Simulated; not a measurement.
# MoSi2-type ThGe2

Level of theory: DFT, PBEsol, scalar-relativistic, no spin polarisation; plane waves to 420 eV with PAW datasets, Γ-centred 10×10×10 mesh, 0.05 eV Gaussian smearing. The datasets are the program's generated set soft_2.

```xyz
3
Lattice="-2.0881 2.0881 4.1243 2.0881 -2.0881 4.1243 2.0881 2.0881 -4.1243" Properties=species:S:1:pos:R:3 pbc="T T T"
Th    0.0000    0.0000    0.0000
Ge    0.0000    0.0000    2.9403
Ge    0.0000    0.0000    5.3084
```

The cell came from substitution into a structure type; whether the compound takes it is for experiment to say.

The cell is relaxed to zero pressure at this level.

The cell has space group I4/mmm (read at 0.01 Å). In it the stress is -0.01, -0.01, -0.02, 0.00, 0.00, 0.00 GPa and the largest force component 0.004 eV/Å. Each change below starts from this cell, without further relaxation. Stress is in GPa, positive in compression, in the order xx, yy, zz, yz, xz, xy; energies are counted from the cell above and are free energies with the smearing's entropy, which match forces and stress in a metal.

Q: What happens when atom 2 (Ge) is moved by 0.12 Å along z?

A: The energy changes by 99.5 meV per cell, and the force on it along the shift is -1.745 eV/Å (−F/u = 14.54 eV/Å²). Stress: 0.74, 0.74, 4.10, 0.00, 0.00, 0.00.
| atom | Fx (eV/Å) | Fy | Fz |
| --- | --- | --- | --- |
| Th1 | 0.000 | 0.000 | 0.367 |
| Ge2 | 0.000 | 0.000 | -1.745 |
| Ge3 | 0.000 | 0.000 | 1.378 |
In a harmonic crystal the energy would rise by −½F·u = ½ × 14.54 × 0.12² eV = 104.7 meV, close to the run's value; the rest is anharmonic or numerical.

Q: What stress follows from an engineering strain of -2 % in xy, atoms carried along?

A: 0.06, 0.06, 0.00, 0.00, 0.00, 1.67 GPa; the energy changes by 7.5 meV per cell.
```
atom  Fx (eV/Å)     Fy      Fz
 Th1      0.000  0.000   0.000
 Ge2      0.000  0.000  -0.012
 Ge3      0.000  0.000   0.012
```
The change of the stress over the strain gives a clamped-atom stiffness of about 83 GPa for this component.
In a harmonic crystal the energy would rise by V(½Cε² − σ₀ε), with σ₀ the stress of the unstrained cell, = 7.5 meV, which matches.

Spin–orbit coupling, which matters for such heavy elements, is left out.

Cost: 3 timed runs behind this (PBEsol single point; inputs of 3 atoms) took 4.5 to 12 s of wall time each, on 4 threads (processor not recorded). Launch command: `dft run input.yaml --threads 4 --pin off --max-ram 4096MiB --backend cpu --events-out ev --progress --plain --runs-dir out`. The program was a development build.
